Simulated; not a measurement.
Computed properties of ZrSiS

ZrSiS:
Space group P4/nmm, origin choice 1 (No. 129); a = 3.553 Å, b = 3.553 Å, c = 8.139 Å, α = 90.00°, β = 90.00°, γ = 90.00°

```
atom  site  symmetry       x       y       z
----  ----  --------  ------  ------  ------
Zr      2c       4mm  0.5000  0.0000  0.2692
Si      2a      -4m2  0.0000  0.0000  0.0000
S       2c       4mm  0.0000  0.5000  0.3781
```

Space group P4/nmm (No. 129); conventional cell a = b = 3.553 Å, c = 8.139 Å, α = β = γ = 90.00°.

Method: PBE in a plane-wave PAW code. Geometry: relaxed at this level of theory. Other levels are named where they apply.

Cell and energy:

- Volume per atom: 17.12 Å³
- Density: 4.89 g/cm³
- Formation energy from the elements (no fitted shifts): -1.23 eV/atom

Electronic structure:

- Electronic character = metallic (no gap)
- Density of states at the Fermi level = 0.05 states/eV per atom (mean over ±0.08 eV)

The workflow started from a Materials Project entry (that database holds measured and hypothetical structures alike); the Crystallography Open Database files this formula in space group No. 129, but the cells were not matched. Whether it is the stable phase at ambient conditions was not checked. Symmetry was held in the PBE relaxation; its stability against distortions is not shown here. The run is not spin-polarised. The references are the lowest solids computed at this level, not always the standard phases. Spin–orbit coupling is left out wherever it is not named.

Potentials: the later of the program's two PAW sets.
